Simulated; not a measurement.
**zincblende-structured PaBi**

Method: PBE, scalar-relativistic; collinear spin; PAW, 420 eV, 8×8×8 k-mesh, Gaussian smearing of 0.05 eV. The datasets are the program's generated set soft_2.

Space group F-43m (No. 216). a = 7.186 Å, b = 7.186 Å, c = 7.186 Å, α = 90.00°, β = 90.00°, γ = 90.00°
| atom | site | symmetry | x | y | z |
| --- | --- | --- | --- | --- | --- |
| Pa | 4a | -43m | 0.0000 | 0.0000 | 0.0000 |
| Bi | 4d | -43m | 0.2500 | 0.2500 | 0.7500 |

This is a trial structure: such lanthanide and actinide compounds mostly take the rock-salt structure.

Magnetic state: ferromagnetic, site spin moments Pa 1.47 μB.

The cell above was scaled in volume, with the cubic shape held. Energies are counted from the cell above.

The cell is relaxed to zero pressure at this level.

```
V (Å³/atom)  ΔE (meV/atom)  P (GPa)  largest moment (μB)
      43.83           16.8      2.2                 1.41
      44.53            9.0      1.5                 1.42
      45.45            2.0      0.7                 1.45
      46.38            0.0      0.0                 1.47
      47.31            2.0     -0.7                 1.49
      48.24            7.6     -1.3                 1.51
      49.63              ?        ?                    ?
      51.02           42.4     -2.7                 1.56
```

Fill in the withheld row.

ΔE (meV/atom): 21.9, P (GPa): -2.0, largest moment (μB): 1.53.

What do the points give for the equilibrium volume, the bulk modulus and its pressure derivative (third-order Birch–Murnaghan)?

V0 = 46.38 Å³/atom, B0 = 35 GPa, B0′ = 4.4.

B0·V0 = 34.8 GPa × 46.38 Å³ = 10.07 eV/atom sets the scale: near the minimum ΔE ≈ ½ B0 V0 x², with x = V/V0 − 1, and a pressure of 0.3 GPa squeezes the volume by about 1 %. At the ends of the curve: x = −5.5 % predicts 15.3 meV/atom and the run gives 16.8; x = +10.0 % predicts 50.3 meV/atom and the run gives 42.4. Compression costs more and expansion less than the parabola says, since the crystal stiffens as it shrinks; B0′ measures that.

The site moment grows with the volume while the cell's moment hardly changes: with less mixing between neighbours the spin density draws onto the magnetic atoms.

Scalar-relativistic only: spin–orbit splittings of the heavy atoms' levels are missing. The run wasn't fully tested for a lower electronic state. The order of the orbitals lowers the symmetry, along an axis that is one of several equivalent ones. Site moments are of spin, integrated over atomic spheres. Only parallel moments were tried, so the real magnetic order may be another. The run is a metal.

Run times: 8 of the runs behind this (inputs of 2 atoms) took 13 s to 5.8 min of wall time each (median 2.7 min), on 2 threads (processor not recorded). The program was a development build.
